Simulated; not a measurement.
A distorted cell of SnTe (rock salt):

```xyz
2
Lattice="0.0000 3.2046 3.2046 3.2046 0.0000 3.2046 3.2046 3.2046 0.0000" Properties=species:S:1:pos:R:3 pbc="T T T"
Te     0.0000     0.0000     0.0341
Sn     3.2046     3.2046     3.1679
```

Level of theory: PBE (plane waves to 420 eV, PAW, scalar-relativistic). k mesh 13×13×13 (Γ-centred), Fermi-Dirac smearing 0.05 eV. Stress and pressure are positive under compression. SnTe was relaxed with its symmetry unable to fall. Spin-orbit coupling is left out, though Te is heavy.

Task: What forces act on the atoms (eV/Å, Cartesian)?

Result: 
| atom | Fx | Fy | Fz |
|---|---|---|---|
| Te1 | 0.000 | 0.000 | 0.007 |
| Sn2 | 0.000 | 0.000 | -0.007 |

(A displaced cell: forces are minus the slopes of the energy, force constants its curvatures, and phonons follow from these.)
